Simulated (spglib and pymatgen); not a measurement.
## MoSe₂: one structure

This cell was written in a non-standard basis with a shifted origin.

```xyz
6
Lattice="4.9816 -2.8761 0.0000 0.0000 0.0000 -22.8938 -1.6605 2.8761 0.0000" Properties=species:S:1:pos:R:3 pbc="T T T"
Mo    -1.2378     2.1739   -11.7438
Mo     2.0833     0.2565   -18.5222
Se    -1.2378     2.1739   -16.8675
Se     2.0833     0.2565   -10.0909
Se     2.0833     0.2565   -13.3986
Se    -1.2378     2.1739   -20.1752
```

**Question.** What is the symmetry of this crystal? Give space group, standard cell and sites.

**Answer.** Trigonal, point group -3m, Pearson symbol hP6; the primitive cell holds 6 atoms. Sites, in one of the equivalent choices of origin:

Space group P-3m1 (No. 164); a = 3.3211 Å, b = 3.3211 Å, c = 22.8938 Å, α = 90.00°, β = 90.00°, γ = 120.00°

```json
[
 {"atom": "Mo", "site": "2d", "symmetry": "3m.", "x": "0.6667", "y": "0.3333", "z": "0.1480"},
 {"atom": "Se", "site": "2d", "symmetry": "3m.", "x": "0.3333", "y": "0.6667", "z": "0.2202"},
 {"atom": "Se", "site": "2d", "symmetry": "3m.", "x": "0.3333", "y": "0.6667", "z": "0.0758"}
]
```

The structure is the DFT-relaxed one (GGA, GGA+U or r2SCAN) of Materials Project entry mp-1023940. (spglib and pymatgen; tolerance 0.01 Å.)
